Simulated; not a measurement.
Cr2N:
Space group P-3m1 (No. 164); a = b = 2.803 Å, c = 4.175 Å, α = β = 90.00°, γ = 120.00°

| atom | site | symmetry | x | y | z |
|---|---|---|---|---|---|
| N | 1a | -3m. | 0.0000 | 0.0000 | 0.0000 |
| Cr | 2d | 3m. | 0.3333 | 0.6667 | 0.2467 |

This is the PBEsol-relaxed structure.

### Question
All from plane-wave PAW PBEsol, unless another level is named. Estimate the highest zone-centre frequency.

### Answer
591 cm⁻¹.

### Question
Predict the bulk modulus (Birch–Murnaghan fit).

### Answer
249 GPa.

A made-up cell: these elements were put on the sites of a structure type; neither database checked (COD, Materials Project) lists it. COD files the formula under space group No. 162, so this cell is another polymorph or a model. Whether it is the stable phase at ambient conditions was not checked. The cell was relaxed with PBEsol under the symmetry of its start; of distortions, only those at the zone centre were tested. The workflow began spin-polarised and lost its moments. As this level gives no gap, phonon frequencies hold no LO–TO term and depend on the k-mesh and smearing (Fermi–Dirac, 0.1 eV here).

Potentials: the earlier of the program's two PAW sets. The files were generated under PBE; for other functionals the program regenerates the frozen cores, and for LDA and PBEsol the local potential too.
